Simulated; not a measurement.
**CaSb4 and its competing phases**

Level of theory: DFT PBE, scalar-relativistic, plane waves, PAW. Settings: cutoff 420 eV, Γ-centred meshes spaced at most about 0.3 Å⁻¹, and about 0.25 Å⁻¹ or finer for metals (2π included), Gaussian smearing. No spin polarisation.

Energies over the elements count from the elements' standard structures at the same level, with no fitted energy shifts.

All energies are static (0 K, no zero-point motion). These runs have no spin–orbit coupling, which can matter for Sb.

The competitors are the elements and 4 reference phases of this chemical system (from databases or known types: Ca11Sb10, Ca2Sb, Ca5Sb3, CaSb2), relaxed at the same level; other known phases may be missing.

The candidate was reached from: random cell.

```
CELL_PARAMETERS angstrom
6.40124 0.00000 0.00000
-3.20062 5.54363 0.00000
0.00000 0.00000 5.89224
ATOMIC_POSITIONS crystal
Ca 0.00000 0.00000 0.50000
Sb 0.50000 0.00000 0.00000
Sb 0.00000 0.50000 0.00000
Sb 0.50000 0.50000 0.00000
Sb 0.00000 0.00000 0.00000
```

The lowest competing mixture at this composition:

```csv
phase,space group,source,share of atoms,ΔE_f (eV/atom)
Sb,-,element,0.4000,-0.0015
CaSb2,P2_1/m (No. 11),Materials Project,0.6000,-0.621
```

The lowest database cell of Sb (-0.0015) lies slightly below the reference, hence the non-zero entry.

Task: What are the hull's energy here, the candidate's formation energy and its margin?

Result: The hull lies at -0.373 eV/atom, the weighted sum of the last column. The candidate has 0.251 eV/atom, which is 0.62 eV/atom above it. The candidate matches no cell in the subsets of the Crystallography Open Database and the Materials Project at hand. A phase this far over the hull is unlikely to be made.
